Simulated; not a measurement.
In2Au:
```
In2Au
1.0
    0.00000     4.15161     4.15161
    4.15161     0.00000     4.15161
    4.15161     4.15161     0.00000
In Au
4 2
Cartesian
  5.18951   5.18951   5.18951
  5.18951   3.11371   3.11371
  3.11371   5.18951   3.11371
  3.11371   3.11371   5.18951
  2.07580   2.07580   2.07580
  0.00000   0.00000   0.00000
```

Relaxed with PBEsol. Special points in fractions of this cell's reciprocal vectors: Γ (0.000, 0.000, 0.000); X (0.500, 0.000, 0.500); U (0.625, 0.250, 0.625); K (0.375, 0.375, 0.750); L (0.500, 0.500, 0.500); W (0.500, 0.250, 0.750).

List the band energies nearest the Fermi level at these points for plane-wave PAW PBEsol with spin–orbit coupling.

In eV from the Fermi level; about four levels below and three above (degenerate sets whole), none deeper than 8.9 eV; points with the same levels are listed once.

```csv
k,below,above
Γ,-0.85 -0.85 -0.85 -0.85 -0.55 -0.55,0.48 0.48 1.87 1.87 1.87 1.87
X,-2.15 -2.15 -2.15 -2.15,1.99 1.99 1.99 1.99
U,-2.17 -2.17 -0.95 -0.95,0.44 0.44 0.89 0.89
L,-1.18 -1.18 -0.74 -0.74,1.09 1.09 2.58 2.58
W,-0.76 -0.76 -0.65 -0.65,2.78 2.78 3.10 3.10
```

Space group Fd-3m (cubic Laves (MgCu2 type)). A made-up cell: these elements were put on the sites of a structure type; neither database checked (COD, Materials Project) lists it. COD files the formula under space group No. 225, so this cell is another polymorph or a model. Whether it is the stable phase at ambient conditions was not checked. The cell was relaxed with PBEsol under the symmetry of its start; whether a distortion lowers the energy is not shown.

Potentials: the earlier of the program's two PAW sets. The files were generated under PBE; for other functionals the program regenerates the frozen cores, and for LDA and PBEsol the local potential too.
